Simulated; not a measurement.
Crystals of one structure type (NiAs type), relaxed and computed with DFT-PBE with PAW potentials.

```
crystal  a (Å)  V (Å³/atom)  ΔH_f (eV/atom)
-------  -----  -----------  --------------
SiGe     3.675        18.39            0.40
YGe        ___          ___             ___
ZrGe     3.817        21.56           -0.58
GeRh     3.656        16.19           -0.47
GePd     3.710        17.31           -0.36
SnGe     3.973        24.72            0.20
HfGe     3.817        21.02           -0.49
TaGe     3.679        18.64           -0.01
```

### Question
Complete the blanks.

### Answer

- YGe, a (Å): 3.903
- YGe, V (Å³/atom): 25.95
- YGe, ΔH_f (eV/atom): -0.57

Constructed cells (a structure type filled with these elements, in neither database checked): SiGe, NiAs type; YGe, NiAs type; ZrGe, NiAs type; GeRh, NiAs type; GePd, NiAs type; SnGe, NiAs type; HfGe, NiAs type; TaGe, NiAs type. All cells were relaxed under the symmetry of their starts (and spin orders); stability against distortions was not tested throughout. Rows with no word on spin ran without spin polarisation. Spin–orbit coupling is left out wherever it is not named.

Potentials: the later of the program's two PAW sets.

Formation energies count from the lowest solids of the elements computed at the same level, not from gases.
